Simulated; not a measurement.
A run. Input:

Input:
```yaml
crystal:
  lattice:
    - [-1.4629753247, 1.4629753247, 1.4629753247]
    - [1.4629753247, -1.4629753247, 1.4629753247]
    - [1.4629753247, 1.4629753247, -1.4629753247]
  atoms:
    - { symbol: V, position: [0.0, 0.0, 0.0] }
kpoints:
  mp_grid: { grid: [19, 19, 19] }
  band_path:
    path:
      - [[0.0, 0.0, 0.0], [0.5, -0.5, 0.5], [0.0, 0.0, 0.5], [0.0, 0.0, 0.0], [0.25, 0.25, 0.25], [0.5, -0.5, 0.5]]  # Γ-H-N-Γ-P-H
      - [[0.25, 0.25, 0.25], [0.0, 0.0, 0.5]]  # P-N
    npoints: 18
basis: { xc_grid: 2 }
hamiltonian:
  xc: lda
  pseudopotentials: { paw: { folder: ./paw }, kind: paw }
scf:
  n_extra_bands: 8
  convergence: { dr2_threshold: 0.0000000001 }
  occupations: { method: gaussian, width: 0.1 }
checkpoint: { write: metal.run }
output:
  forces: true
  stress: true
  eigenvalues: true
  cutoff_correction: 700 eV
  dos:
    e_range: [-15.0, 12.0]
    de: 0.05
    nscf_kmesh: { grid: [30, 30, 30] }
    projected: { site_lists: { cell: [V] } }
```

Output (shortened):

```
Pseudopotential: V, paw, valence charge 13
Functional definition: SPW92
Crystal: 1 atoms, lattice volume = 12.525 Å³
Basis set: ecut = 420 eV, 225 PW (Γ), exchange–correlation on 36×36×36 points (8 copies of the dense FFT grid, shifted against one another)
Bands: 15, of which v1, the nominal top of the filled ones, is band 7 counted from 1 (6 counted from 0)
Symmetry: 48 space group operations
Space group: Im-3m (ITA 229), of the structure as read, at distance tolerance 2.3e-5 Å
k-points: 220 of 6859
SCF iter   1: F=—  HF=-2860.715193 eV  |F-HF|=—  |Δ(HF+E_count)|=         —  Δρ=8.49e-2  dr2=8.02e-1  ethr=3.10e-3  ⟨swp⟩=4.8  Hψ=14659  notcnv=0
preconditioner: auto → none
SCF iter   2: F=—  HF=-2860.497225 eV  |F-HF|=—  |Δ(HF+E_count)|=   2.18e-1  Δρ=4.37e-2  dr2=1.42e-1  ethr=3.10e-3  ⟨swp⟩=3.0  Hψ=7797  notcnv=0  defer=539
SCF iter   3: F=—  HF=-2860.460229 eV  |F-HF|=—  |Δ(HF+E_count)|=   3.70e-2  Δρ=1.15e-2  dr2=3.96e-3  ethr=1.09e-3  ⟨swp⟩=2.7  Hψ=5222  notcnv=0  defer=539
SCF iter   4: F=—  HF=-2860.467735 eV  |F-HF|=—  |Δ(HF+E_count)|=   7.51e-3  Δρ=2.25e-3  dr2=5.26e-4  ethr=3.05e-5  ⟨swp⟩=2.0  Hψ=5262  notcnv=0  defer=539
SCF iter   5: F=—  HF=-2860.467585 eV  |F-HF|=—  |Δ(HF+E_count)|=   1.50e-4  Δρ=1.49e-4  dr2=2.13e-6  ethr=4.05e-6  ⟨swp⟩=2.4  Hψ=3649  notcnv=0  defer=539
SCF iter   6: F=—  HF=-2860.467582 eV  |F-HF|=—  |Δ(HF+E_count)|=   3.19e-6  Δρ=4.37e-6  dr2=9.32e-10  ethr=1.64e-8  ⟨swp⟩=2.6  Hψ=4121  notcnv=0  defer=539
SCF iter   7: F=—  HF=-2860.467582 eV  |F-HF|=—  |Δ(HF+E_count)|=   6.72e-7  Δρ=1.80e-7  dr2=2.66e-12  ethr=1.00e-12  ⟨swp⟩=7.5  Hψ=11927  notcnv=0
SCF iter   8: F=-2860.467582 eV  HF=-2860.467582 eV  |F-HF|=4.55e-13  |Δ(HF+E_count)|=    0.00e0  Δρ=1.28e-8  dr2=8.82e-15  ethr=1.00e-12  ⟨swp⟩=2.0  Hψ=8161  notcnv=0
SCF 1 converged in 8 iterations: F = -2860.467582 eV  dr2 = 8.82e-15
NSCF: frozen V_eff on 110 k-points
NSCF: frozen V_eff on 752 k-points
SCF converged after 8 iterations
Free energy (F): -2860.467582 eV
Harris-Foulkes:  -2860.467582 eV  (|F-HF|=4.55e-13)
Internal energy: -2860.459778 eV  (E = F + TS)
E sigma→0 (E₀):  -2860.463680 eV
Entropy (-TS):   -0.007804 eV (-7.804 meV/atom)
Estimated correction to a cutoff of 700 eV: -0.001984 eV
Fermi energy:    17.666874 eV
--- Per-component energies (eV) ---
  E_band       = -126.172702
  E_kinetic    = 297.507917
  E_local      = -934.077989  (includes V_loc(G=0)·N_el)
  E_nonlocal   = 87.015985
  E_hartree    = 391.624199
  E_xc         = -115.017169
  E_vxc        = -146.286752  (∫ρ·V_xc dr)
  E_paw        = -1074.467878  (= ΣΔE_a)
  E_vpaw       = -213.581247  (= ΣTr[D̂ρ^β])
  E_aug_tail   = 0.000984  (compensation charges beyond the density's cutoff)
  E_ewald      = -1513.391978
  E_core_change = 0.346150  (= ΣΔE_core)
  E_smearing   = -0.007804  (= −TS)
  E_closure    = 0.000000  (closes the sum)
  Σ components = -2860.467582   (vs F -2860.467582, Δ=0.00e0)
  [band-id]    e_kinetic+e_local+e_nonlocal+2·e_hartree+e_vxc+e_vpaw+e_augmentation_tail = -126.172704   (vs E_band -126.172702, Δ=-2.77e-6)
--- Forces (eV/Å), atoms counted from 1 ---
  atom   1  V      0.00000000     0.00000000     0.00000000
  max |Σ_I F_I| component: 0.0 eV/Å
--- Stress (GPa, compression-positive) ---
       -0.013048       0.000000       0.000000
        0.000000      -0.013048       0.000000
        0.000000       0.000000      -0.013048
  P = ⅓ Tr σ = -0.0130 GPa (-0.130 kbar)
--- Band table (eV; the first three rows and the last of 220) ---
  k-point 0: bands = ["-45.3409", "-18.8126", "-18.8126", "-18.8126", "10.9993", "18.0682", "18.0682", "18.0682", "20.2597", "20.2597", "38.8734", "38.8734", "38.8734", "46.2463", "46.2463"]
  k-point 1: bands = ["-45.3337", "-18.8457", "-18.8225", "-18.8129", "11.1196", "18.0147", "18.0579", "18.1575", "20.1960", "20.2631", "38.6978", "38.8658", "38.9848", "45.8686", "46.4829"]
  k-point 2: bands = ["-45.3126", "-18.9410", "-18.8511", "-18.8137", "11.4702", "17.8629", "18.0118", "18.4208", "20.0456", "20.2755", "38.1592", "38.7649", "39.3003", "45.2273", "46.9704"]
  k-point 219: bands = ["-44.8839", "-19.5963", "-19.5899", "-19.5899", "14.3349", "14.3412", "21.6713", "21.6713", "21.7422", "28.3448", "28.7555", "28.7555", "35.6748", "35.8128", "41.2735"]
```

Cost: roughly 10 core-seconds on shared cores.

The cell was relaxed with LDA under the symmetry of its start. The run is not spin-polarised.

Potentials: the earlier of the program's two PAW sets. The files were generated under PBE; for other functionals the program regenerates the frozen cores, and for LDA and PBEsol the local potential too.

The program is a plane-wave DFT code.
